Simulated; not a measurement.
# Fields on a plane of CaS (rock salt)

```yaml
crystal:
  lattice:
    - [0.00000, 2.84790, 2.84790]
    - [2.84790, 0.00000, 2.84790]
    - [2.84790, 2.84790, 0.00000]
  atoms:
    - { symbol: Ca, position: [0.00000, 0.00000, 0.00000] }
    - { symbol: S, position: [0.50000, 0.50000, 0.50000] }
```

The slice is a {111} plane (indices of the conventional cell) through the point (0.500, 0.500, 0.500) (fractional), spanned by u = [100] and v = [-1 2 0] in vectors of this cell: u (4.03 Å) and v (6.98 Å, at 90° to u). It covers one period; positions are fractions (u, v).

Atoms on it: S at (0.00, 0.00); S at (0.50, 0.50).

Calculation: r2SCAN (plane waves to 500 eV, PAW, scalar-relativistic). k mesh 10×10×10. These are valence fields of a PAW run, semicore shells included where kept as valence: close to a nucleus they are smooth pseudo fields. CaS was relaxed with its symmetry unable to fall.

```
|xxxx%%@@@@%%++..  ..++%%@@@@%%xx|
|xx%%@@@@@@%%==..  ..==%%@@@@@@%%|
|@@@@@@@@@@##--      --##@@@@@@@@|
|@@@@@@@@##==..      ..==##@@@@@@|
|@@%%%%##==..          ..==##%%%%|
|****++--..              ..--++**|
|::....      ....::....      ....|
|        ..--++******++--..      |
|      ..==##%%%%@@%%%%##==..    |
|    ..==##@@@@@@@@@@@@@@##==..  |
|    --##@@@@@@@@@@@@@@@@@@##--  |
|  ..==%%@@@@@@%%xx%%@@@@@@%%==..|
|  ..++%%@@@@%%xxxxxx%%@@@@%%++..|
|  ..**%%@@@@##xxxxxx##@@@@%%**..|
|  ..++%%@@@@%%xxxxxx%%@@@@%%++..|
|  ..==%%@@@@@@%%xx%%@@@@@@%%==..|
|    --##@@@@@@@@@@@@@@@@@@##--  |
|    ..==##@@@@@@@@@@@@@@##==..  |
|      ..==##%%%%@@%%%%##==..    |
|        ..--++******++--..      |
|::....      ....::....      ....|
|****++--..              ..--++**|
|@@%%%%##==..          ..==##%%%%|
|@@@@@@@@##==..      ..==##@@@@@@|
|@@@@@@@@@@##--      --##@@@@@@@@|
|xx%%@@@@@@%%==..  ..==%%@@@@@@%%|
|xxxx%%@@@@%%++..  ..++%%@@@@%%xx|
|xxxx##@@@@%%**..  ..**%%@@@@##xx|
```
Scale: ten equal steps from 0.02 (start of ' ') to 0.86 (end of '@'), in the order ' .:-=+*#%@'. Values: electron localisation function (ELF). The map has 16 points along u (two characters each, u = 0 at the left) and 28 along v (v = 0 in the bottom row). Points within 0.5 Å of a nucleus are blanked (x), as the pseudised field means little there.

```
|xxxxxxxx..%%@@@@@@@@@@%%..xxxxxx|
|xxxxxxxx==@@@@@@@@@@@@@@==xxxxxx|
|xxxxxx::##@@@@%%%%%%@@@@##::xxxx|
|xx..==%%@@@@%%%%##%%%%@@@@##==..|
|##%%@@@@@@@@%%%%##%%%%@@@@@@@@%%|
|@@@@@@@@@@@@%%%%%%%%%%@@@@@@@@@@|
|@@@@@@@@@@@@@@@@@@@@@@@@@@@@@@@@|
|%%%%%%@@@@@@@@@@@@@@@@@@@@@@%%%%|
|##%%%%@@@@@@@@%%##%%@@@@@@@@%%%%|
|##%%%%@@@@%%==..xx..==##@@@@%%%%|
|%%%%@@@@##::xxxxxxxxxx::##@@@@%%|
|@@@@@@@@==xxxxxxxxxxxxxx==@@@@@@|
|@@@@@@%%..xxxxxxxxxxxxxx..%%@@@@|
|@@@@@@%%  xxxxxxxxxxxxxx  %%@@@@|
|@@@@@@%%..xxxxxxxxxxxxxx..%%@@@@|
|@@@@@@@@==xxxxxxxxxxxxxx==@@@@@@|
|%%%%@@@@##::xxxxxxxxxx::##@@@@%%|
|##%%%%@@@@##==..xx..==%%@@@@%%%%|
|##%%%%@@@@@@@@%%##%%@@@@@@@@%%%%|
|%%%%%%@@@@@@@@@@@@@@@@@@@@@@%%%%|
|@@@@@@@@@@@@@@@@@@@@@@@@@@@@@@@@|
|@@@@@@@@@@@@%%%%%%%%%%@@@@@@@@@@|
|##%%@@@@@@@@%%%%##%%%%@@@@@@@@%%|
|xx..==##@@@@%%%%##%%%%@@@@%%==..|
|xxxxxx::##@@@@%%%%%%@@@@##::xxxx|
|xxxxxxxx==@@@@@@@@@@@@@@==xxxxxx|
|xxxxxxxx..%%@@@@@@@@@@%%..xxxxxx|
|xxxxxxxx  %%@@@@@@@@@@%%  xxxxxx|
```
Scale: ten equal steps from 0.52 (start of ' ') to 6.62 (end of '@'), in the order ' .:-=+*#%@'. Values: electrostatic potential energy of an electron, from the cell's mean, in eV. The map has 16 points along u (two characters each, u = 0 at the left) and 28 along v (v = 0 in the bottom row). Points within 1 Å of a nucleus are blanked (x), as the pseudised field means little there. The zero, the cell's mean, hangs on the PAW cores.
